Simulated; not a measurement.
ZnO:
```
CELL_PARAMETERS angstrom
      0.00000     2.13247     2.13247
      2.13247     0.00000     2.13247
      2.13247     2.13247     0.00000
ATOMIC_POSITIONS crystal
  Zn 0.50000 0.50000 0.50000
  O  0.00000 0.00000 0.00000
```

Relaxed with PBEsol. The unnamed program at the PBEsol level (PAW) gives a gap of 0.87 eV.

Task: What gap does HSE06 give on the same cell (PAW)?

Result: 2.75 eV, 1.87 eV more. The hybrid was solved on a coarser mesh and at special points; its gap is the smallest among all of these.

```json
[
 {"k": "Γ", "v1 PBEsol": "-1.43", "c1 PBEsol": "0.87", "v1 HSE06": "-1.23", "c1 HSE06": "2.75"},
 {"k": "X", "v1 PBEsol": "-2.89", "c1 PBEsol": "4.19", "v1 HSE06": "___", "c1 HSE06": "___"},
 {"k": "L", "v1 PBEsol": "0.00", "c1 PBEsol": "5.31", "v1 HSE06": "___", "c1 HSE06": "___"},
 {"k": "W", "v1 PBEsol": "-2.17", "c1 PBEsol": "6.87", "v1 HSE06": "___", "c1 HSE06": "___"},
 {"k": "K", "v1 PBEsol": "-1.49", "c1 PBEsol": "6.05", "v1 HSE06": "___", "c1 HSE06": "___"}
]
```

Task: Top valence (v1) and lowest conduction level (c1) in eV from each method's valence maximum (which need not be a listed point): supply the withheld HSE06 values.

Result: 
- X, v1 HSE06: -2.80
- X, c1 HSE06: 6.45
- L, v1 HSE06: 0.00
- L, c1 HSE06: 7.30
- W, v1 HSE06: -2.27
- W, c1 HSE06: 9.22
- K, v1 HSE06: -1.55
- K, c1 HSE06: 8.35

Cost on shared cores: the PBEsol run (SCF on a 11×11×11 mesh, then bands and DOS) about 8 core-seconds (a rough figure), the HSE06 run (SCF on 8×8×8, then a few points) very roughly 80 core-seconds; the tasks are unlike.

Space group Fm-3m (rock salt). This is a known high-pressure phase of the composition, computed here at zero pressure and temperature. The PBEsol relaxation kept the symmetry of its start; phonons on a q-mesh show no instability.

Potentials: the later of the program's two PAW sets.
